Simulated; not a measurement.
Simulated powder pattern, neutron, λ = 1.5401 Å (kinematic, ideal powder, no thermal factors, coherent scattering alone; the 30 strongest lines at most, above 1 %, up to 2θ = 90°):

```tsv
2θ (°)	I/Imax (%)
33.13	95
47.55	100
59.18	47
69.53	28
79.21	95
88.59	85
```

The pattern belongs to a structure relaxed with the unnamed program at the PBEsol level (PAW).

Problem. Which compound is it?
A) Ag, simple cubic
B) Al, simple cubic
C) AlN, rock salt
D) AlRh, CsCl type

Solution. B, Al, simple cubic

Problem. Give the lattice parameters.

Solution. a = 2.701 Å.

Space group Pm-3m (simple cubic). The start of the workflow was typed in or built on a structure type; neither database checked (COD, Materials Project) lists it. It is not the phase usual at ambient conditions (space group No. 225). The cell was relaxed with PBEsol under the symmetry of its start. At this level the phase is mechanically unstable.

Potentials: the earlier of the program's two PAW sets. The files were generated under PBE; for other functionals the program regenerates the frozen cores, and for LDA and PBEsol the local potential too.
